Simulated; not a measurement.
ScSi:
```yaml
crystal:
  lattice:
    - [1.99832, -4.95527, 0.00000]
    - [1.99832, 4.95527, 0.00000]
    - [0.00000, 0.00000, 3.66591]
  atoms:
    - { symbol: Sc, position: [0.13915, 0.86085, 0.75000] }
    - { symbol: Sc, position: [0.86085, 0.13915, 0.25000] }
    - { symbol: Si, position: [0.41860, 0.58140, 0.75000] }
    - { symbol: Si, position: [0.58140, 0.41860, 0.25000] }
```

Relaxed with PBE. Special points in fractions of this cell's reciprocal vectors: Γ (0.000, 0.000, 0.000); Y (-0.500, 0.500, 0.000); C0 (-0.291, 0.709, 0.000); Σ0 (0.291, 0.291, 0.000); Z (0.000, 0.000, 0.500); A0 (0.291, 0.291, 0.500); E0 (-0.291, 0.709, 0.500); T (-0.500, 0.500, 0.500); S (0.000, 0.500, 0.000); R (0.000, 0.500, 0.500).

Question: List the band energies nearest the Fermi level at these points for plane-wave PAW PBE.

Answer: In eV from the Fermi level; about four levels below and three above (degenerate sets whole), none deeper than 8.9 eV; points with the same levels are listed once.

```tsv
k	below	above
Γ	-3.22 -2.21 -1.52 -1.12	0.07 0.68 1.41
Y	-1.75 -1.70 -0.98 -0.49	1.16 1.31 1.75
C0	-4.94 -2.13 -2.00 -1.88	0.46 0.69 1.31
Z	-1.79 -1.79 -1.16 -1.16	2.72 2.72 3.03 3.03
A0	-2.62 -2.62 -0.27 -0.27	1.97 1.97 3.15 3.15
T	-1.42 -1.42 -0.05 -0.05	1.42 1.42 2.23 2.23
S	-4.49 -3.10 -2.13 -1.60	0.29 0.77 1.42
R	-2.57 -2.57 -0.60 -0.60	2.39 2.39 3.12 3.12
```

Space group Cmcm. The first step of the workflow began from a Materials Project structure, measured or hypothetical; the Crystallography Open Database copy checked does not list it. Whether it is the stable phase at ambient conditions was not checked. The cell was relaxed with PBE under the symmetry of its start; its stability against distortions is not shown here. No spin polarisation was allowed.

Potentials: the later of the program's two PAW sets.
